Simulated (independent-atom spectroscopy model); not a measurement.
**Photoelectron survey of Hg₆S₄Br₃Cl**

Material: Hg₆S₄Br₃Cl, density 6.392 g/cm³ (from a DFT-relaxed cell). Peak areas are calculated for a homogeneous solid (computed cross sections, dipole angular factors, TPP-2M paths, tabulated binding energies of the elements, no chemical shifts). The TPP-2M gap parameter is set to 0, which shortens the paths if the solid is an insulator. Listed are full shells bound by more than 14 eV, with kinetic energy above 150 eV and area above 1 % of the strongest (a doublet is listed only if both partners pass the cuts on binding and kinetic energy, and then whole if its stronger partner passes 1 %); Auger lines and the 2s levels of N, O and F are left out, and shallow levels are bands in real solids.

Conditions: photon energy 1486.7 eV, 45° between source and analyser.

| binding energy (eV) | assignment | relative intensity |
| --- | --- | --- |
| 64.5 | Hg 5p3/2 | 10.6 |
| 69.0 | Br 3d5/2 | 8.0 |
| 70.0 | Br 3d3/2 | 5.5 |
| 83.1 | Hg 5p1/2 | 4.3 |
| 99.9 | Hg 4f7/2 | 100.0 |
| 104.0 | Hg 4f5/2 | 78.5 |
| 127.0 | Hg 5s | 4.1 |
| 162.5 | S 2p3/2 | 6.6 |
| 163.6 | S 2p1/2 | 3.4 |
| 182.0 | Br 3p3/2 | 13.8 |
| 189.0 | Br 3p1/2 | 7.2 |
| 200.0 | Cl 2p3/2 | 2.2 |
| 202.0 | Cl 2p1/2 | 1.1 |
| 230.9 | S 2s | 7.3 |
| 257.0 | Br 3s | 5.8 |
| 270.0 | Cl 2s | 2.1 |
| 358.8 | Hg 4d5/2 | 97.1 |
| 378.2 | Hg 4d3/2 | 66.6 |
| 576.6 | Hg 4p3/2 | 40.6 |
| 680.2 | Hg 4p1/2 | 13.0 |
| 802.2 | Hg 4s | 9.9 |

Task: How do the shares of the listed intensity compare with the atomic fractions?

Result: Hg: 87.1 % of the intensity, 42.9 % of the atoms; Br: 8.3 % of the intensity, 21.4 % of the atoms; S: 3.6 % of the intensity, 28.6 % of the atoms; Cl: 1.1 % of the intensity, 7.1 % of the atoms. Subshell cross sections and mean free paths differ from peak to peak.
